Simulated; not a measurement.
A starting guess for Zr₂SiN:

```xyz
8
Lattice="3.2622 0.0000 0.0000 -1.6311 2.8252 0.0000 0.0000 0.0000 14.4279" Properties=species:S:1:pos:R:3 pbc="T T T"
Zr     1.6311     0.9417     8.4992
Zr     0.0000     1.8835     5.9287
Zr     0.0000     1.8835     1.2852
Zr     1.6311     0.9417    13.1427
Si     1.6311     0.9417     3.6070
Si     0.0000     1.8835    10.8209
N      0.0000     0.0000     7.2140
N      0.0000     0.0000     0.0000
```

Problem. What pressure and largest force component does PBEsol (plane waves, PAW) find here?

Solution. -12.6 GPa and 0.78 eV/Å.

Problem. Cell and atoms are relaxed under the start's symmetry. What changes?

Solution. The volume shrinks by 9.2 % and the energy changes by -107 meV/atom; space group P6_3/mmc. Structure at the end of this first relaxation, on a coarse k-mesh:
```xyz
8
Lattice="3.2246 0.0000 0.0000 -1.6123 2.7926 0.0000 0.0000 0.0000 13.4106" Properties=species:S:1:pos:R:3 pbc="T T T"
Zr     1.6123     0.9309     7.9783
Zr     0.0000     1.8617     5.4322
Zr     0.0000     1.8617     1.2730
Zr     1.6123     0.9309    12.1375
Si     1.6123     0.9309     3.3526
Si     0.0000     1.8617    10.0579
N      0.0000     0.0000     6.7053
N      0.0000     0.0000     0.0000
```

The start of the workflow was typed in or built on a structure type; neither database checked (COD, Materials Project) lists it. Whether it is the stable phase at ambient conditions was not checked. The cell was relaxed with PBEsol under the symmetry of its start; its stability against distortions is not shown here. The run is not spin-polarised.

Potentials: the earlier of the program's two PAW sets. The files were generated under PBE; for other functionals the program regenerates the frozen cores, and for LDA and PBEsol the local potential too.
